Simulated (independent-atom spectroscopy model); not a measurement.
Electron backscattering and penetration of Rb₂H₆Pt

Material: Rb₂H₆Pt, density 3.994 g/cm³ (from a DFT-relaxed cell). Monte Carlo simulation with 6000 electron tracks, free-atom Dirac elastic cross sections and the Joy-Luo stopping power; no straggling, secondaries or channelling.

Beam tilt 45° from the normal.

| beam (keV) | backscatter coefficient | mean exit energy / beam energy | depth holding 99 % of tracks (nm) | median deposition depth (nm) | radius holding 90 % of exits (nm) |
| --- | --- | --- | --- | --- | --- |
| 2 | 0.44 | 0.72 | 76 | 19 | 38 |
| 3 | 0.47 | 0.73 | 130 | 32 | 70 |
| 25 | 0.50 | 0.78 | 3200 | 880 | 1800 |

Run: 0.85 s of CPU time on 1 thread of Intel(R) Xeon(R) Processor @ 2.60GHz (shared host), peak memory 0.87 GiB.
